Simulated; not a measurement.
With the unnamed program at the PBEsol level (PAW), Ti in the hexagonal phase (P6/mmm; Ti on 1a, Ti on 2d) relaxes to a = 4.515 Å, c = 2.799 Å.

Electronic character: metallic (no gap).

This is a known high-pressure phase of the composition, computed here at zero pressure and temperature. The cell was relaxed with PBEsol under the symmetry of its start; its stability against distortions is not shown here. The run is not spin-polarised. Axis ratios of metals converge slowly with the k-mesh, so a and c are less sure than the volume.

Potentials: the later of the program's two PAW sets.
